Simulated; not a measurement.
Fe (bcc (W type)), relaxed and computed with several functionals (plane waves, PAW).

| functional | a (Å) | spin order and moments (μB) |
|---|---|---|
| PBE+D3(BJ) | 2.804 | ferromagnetic; net 2.10 per atom; largest site about 2.2 |
| r²SCAN+D4 | 2.860 | ferromagnetic; net 2.65 per atom; largest site about 2.8 |
| PBEsol | 2.785 | ferromagnetic; net 2.08 per atom; largest site about 2.1 |
| r²SCAN | 2.867 | ferromagnetic; net 2.65 per atom; largest site about 2.8 |
| LDA | 2.751 | ferromagnetic; net 2.01 per atom; largest site about 2.1 |
| PBE | 2.831 | ferromagnetic; net 2.17 per atom; largest site about 2.2 |

Spin orders computed, not proven ground states: Fe, bcc (W type) with PBE+D3(BJ) ferromagnetic; Fe, bcc (W type) with r²SCAN+D4 ferromagnetic; Fe, bcc (W type) with PBEsol ferromagnetic; Fe, bcc (W type) with r²SCAN ferromagnetic; Fe, bcc (W type) with LDA ferromagnetic; Fe, bcc (W type) with PBE ferromagnetic. All cells were relaxed under the symmetry of their starts (and spin orders); stability against distortions was not tested throughout.

Potentials: the earlier of the program's two PAW sets. The files were generated under PBE; for other functionals the program regenerates the frozen cores, and for LDA and PBEsol the local potential too.

The program is a plane-wave DFT code.
